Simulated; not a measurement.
Here is the system:

MoS2:
```
MoS2
1.0
    3.19451     0.00000     0.00000
   -1.59726     2.76653     0.00000
    0.00000     0.00000     6.92320
Mo S
1 2
Direct
  0.00000   0.00000   0.00000
  0.33333   0.66667   0.22862
  0.66667   0.33333   0.77138
```

This is the PBE-relaxed structure.

Problem. All from PBE in a plane-wave PAW code, unless another level is named. Predict the electronic character.

Solution. metallic (no gap).

Problem. And the formation energy from the elements (no fitted shifts)?

Solution. -0.61 eV/atom.

Problem. Predict the density of states at the Fermi level.

Solution. 0.43 states/eV per atom (mean over ±0.08 eV).

Space group P-3m1 (CdI2 type). A made-up cell: these elements were put on the sites of a structure type; the Crystallography Open Database copy checked does not list it. It is not the phase usual at ambient conditions (space group No. 160, 194). The cell was relaxed with PBE under the symmetry of its start; its stability against distortions is not shown here. The run is not spin-polarised. A crystal of weakly bound layers computed without a dispersion correction: the cell and the soft elastic constants depend strongly on that. The references are the lowest solids computed at this level, not always the standard phases. Scalar-relativistic: spin–orbit coupling is off unless named, which matters more the heavier the elements.

Potentials: the later of the program's two PAW sets.
